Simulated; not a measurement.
The cell whose phonons are given is a generated cell of Rh: the first start was made by placing the elements on the sites of a structure type, and the end was not matched to a known phase here, so it may be hypothetical. Known forms of Rh include space group No. 225.

Phonons of a relaxed structure of Rh by density-functional perturbation theory (low response-accuracy setting, no LO–TO term) at Γ and zone-boundary points with q components 0 or ½ of the primitive reciprocal vectors. All values below come from PBEsol (plane waves to 420 eV, PAW, scalar-relativistic). Γ-centred k-mesh 16×16×6, Fermi–Dirac smearing 0.05 eV. The values are rounded to 5 cm⁻¹; in metals and narrow-gap cells they move by 10 % and more with mesh and smearing.

```yaml
crystal:
  lattice:
    - [1.31839, -3.37595, 0.00000]
    - [1.31839, 3.37595, 0.00000]
    - [0.00000, 0.00000, 6.61776]
  atoms:
    - { symbol: Rh, position: [0.00000, 0.00000, 0.50000] }
    - { symbol: Rh, position: [0.00000, 0.00000, 0.00000] }
    - { symbol: Rh, position: [0.71545, 0.28455, 0.25000] }
    - { symbol: Rh, position: [0.28455, 0.71545, 0.75000] }
```

Space group Cmcm (No. 63).

```json
[
 {"q": "Γ", "wavenumbers (cm⁻¹; i marks imaginary)": "0 (×3), 85, 115, 140, 165, 170, 175, 185, 200, 215"},
 {"q": "S (½, 0, 0)", "wavenumbers (cm⁻¹; i marks imaginary)": "50, 55, 110 (×2), 130, 145, 150, 155, 170, 175, 230, 265"},
 {"q": "Y (½, ½, 0)", "wavenumbers (cm⁻¹; i marks imaginary)": "90i, 55i (×2), 115, 130, 140, 150, 165, 170, 185, 220, 235"},
 {"q": "Z (0, 0, ½)", "wavenumbers (cm⁻¹; i marks imaginary)": "60 (×2), 85 (×2), 120 (×2), 155 (×2), 175 (×2), 200 (×2)"}
]
```

It is dynamically unstable: imaginary modes at Y (½, ½, 0) (90i cm⁻¹).

No spin polarisation in the result.
